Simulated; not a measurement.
CsSnBr3:
```yaml
crystal:
  lattice:
    - [5.81925, 0.00000, 0.00000]
    - [0.00000, 5.81925, 0.00000]
    - [0.00000, 0.00000, 5.81925]
  atoms:
    - { symbol: Cs, position: [0.00000, 0.00000, 0.00000] }
    - { symbol: Sn, position: [0.50000, 0.50000, 0.50000] }
    - { symbol: Br, position: [0.00000, 0.50000, 0.50000] }
    - { symbol: Br, position: [0.50000, 0.50000, 0.00000] }
    - { symbol: Br, position: [0.50000, 0.00000, 0.50000] }
```

Relaxed with r²SCAN. Special points in fractions of this cell's reciprocal vectors: Γ (0.000, 0.000, 0.000); X (0.000, 0.500, 0.000); M (0.500, 0.500, 0.000); R (0.500, 0.500, 0.500).

**Question.** List the band energies nearest the valence-band maximum at these points for DFT-r²SCAN with spin–orbit coupling with PAW potentials.

**Answer.** In eV from the valence-band maximum; about four levels below and three above (degenerate sets whole), none deeper than 8.9 eV; points with the same levels are listed once.

```
k                              below                          above
-  ---------------------------------  -----------------------------
Γ            -3.12 -3.12 -3.12 -3.12  2.50 2.50 3.39 3.39 3.39 3.39
X            -3.28 -3.28 -2.19 -2.19            1.57 1.57 3.93 3.93
M            -2.90 -2.90 -1.07 -1.07            0.92 0.92 1.31 1.31
R  -2.80 -2.80 -2.80 -2.80 0.00 0.00  0.26 0.26 0.76 0.76 0.76 0.76
```

Space group Pm-3m (cubic perovskite). The cell was relaxed with r²SCAN under the symmetry of its start; of distortions, only those at the zone centre were tested.

Potentials: the later of the program's two PAW sets.
